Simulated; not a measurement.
One crystal and one scan (sliding energy of a bilayer) at two levels, PBE-D3(BJ) (plane waves to 420 eV, PAW, scalar-relativistic) and r2SCAN+rVV10 (plane waves to 500 eV, PAW, scalar-relativistic), each from its own relaxed cell and on its own mesh.

The crystal is PbI$_{2}$ (CdI2 type); the upper layer of a bilayer slides by s times a lattice vector of 4.56 Å, atoms relaxing along the normal only, γ being the energy change per area.

E is the zero-smearing estimate. PbI2 was relaxed with its symmetry unable to fall. Spin-orbit coupling is left out, though I and Pb are heavy. Both scans cover s from 0.000 to 0.917.

```json
[
 {"quantity": "Lattice constant c (Å)", "run 1": "7.054", "run 2": "6.973"},
 {"quantity": "Relaxed volume (Å³/atom)", "run 1": "42.34", "run 2": "41.84"},
 {"quantity": "Band gap of the relaxed cell, no spin-orbit coupling (eV)", "run 1": "2.58", "run 2": "2.18"},
 {"quantity": "Highest computed γ on the line (mJ/m²)", "run 1": "51.5", "run 2": "53.6"},
 {"quantity": "Steepest slope dγ/d(shift) before the first maximum (spline) (GPa)", "run 1": "0.37", "run 2": "0.41"}
]
```

### Question
Which run is which level?

### Answer
Run 2 is PBE-D3(BJ), run 1 is r2SCAN+rVV10. PBE-D3(BJ) gives the higher value for: highest computed γ on the line; steepest slope dγ/d(shift) before the first maximum. PBE-D3(BJ) gives the lower value for: lattice constant c; relaxed volume; band gap of the relaxed cell, no spin-orbit coupling. Both give the same position of the highest point: s = 0.500. Neither level is exact: the differences show how much the result hangs on the functional.

(The slope of γ gives the shear force per area between the displaced halves; near zero shift its curvature is an elastic stiffness.)
